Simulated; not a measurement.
An input:

Input:
```yaml
crystal:
  lattice:
    - [0.0, 2.7277094237, 2.7277094237]
    - [2.7277094237, 0.0, 2.7277094237]
    - [2.7277094237, 2.7277094237, 0.0]
  atoms:
    - { symbol: Ca, position: [0.0, 0.0, 0.0] }
kpoints:
  mp_grid: { grid: [13, 13, 13] }
basis: { xc_grid: 2 }
hamiltonian:
  xc: pbesol
  pseudopotentials: { kind: paw }
scf:
  occupations: { method: gaussian, width: 0.1 }
relax:
  f_tol: 0.002
  max_steps: 60
  cell: { stress_tol: 0.004 }
output: { eigenvalues: true }
```

### Question
How many symmetry operations and irreducible k-points will the run report?

### Answer
48 operations, 84 of 2197 k-points.

### Question
With a cutoff of 420 eV, how many plane waves at Γ?

### Answer
821.

It took about 5 core-seconds (a rough figure) on shared server cores.

Space group Fm-3m (fcc (Cu type)). The cell was relaxed with PBEsol under the symmetry of its start.

Potentials: the later of the program's two PAW sets.

The program is a plane-wave DFT code.
